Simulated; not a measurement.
CsCaH3 (cubic perovskite, Pm-3m), the unnamed program at the PBE level (PAW). The conduction-band minimum lies at M, with 3 equivalent valleys. Second derivatives d²E/dk² of the lowest band at one valley (eV·Å²), along Cartesian directions:

```csv
direction,d²E/dk²
[100],15.64
[010],16.50
[001],16.50
[110],16.06
[101],16.06
[011],16.49
```

Task: Find the principal effective masses, the density-of-states mass and the conductivity mass.

Result: Off-diagonal terms follow from H_xy = H[110] − (H_xx + H_yy)/2, and m*/mₑ = 7.620 eV·Å² over each eigenvalue: 0.46, 0.46, 0.49. One valley's DOS mass (m₁m₂m₃)^(1/3) = 0.47, conductivity mass 3/(Σ 1/mᵢ) = 0.47 mₑ.

Task: What effective density of states Nc follows at 300 K for parabolic valleys?

Result: Nc = 2.509e19 × 3 × (0.47)^(3/2) ≈ 2.4e19 cm⁻³.

The workflow started from a Materials Project entry (that database holds measured and hypothetical structures alike); the Crystallography Open Database copy checked does not list it. Whether it is the stable phase at ambient conditions was not checked. Symmetry was held in the PBE relaxation; whether a distortion lowers the energy is not shown. Scalar-relativistic: spin–orbit coupling is off unless named, which matters more the heavier the elements.

Potentials: the later of the program's two PAW sets.

Edges and masses are those of Kohn–Sham bands, whose gap is no quasiparticle gap.
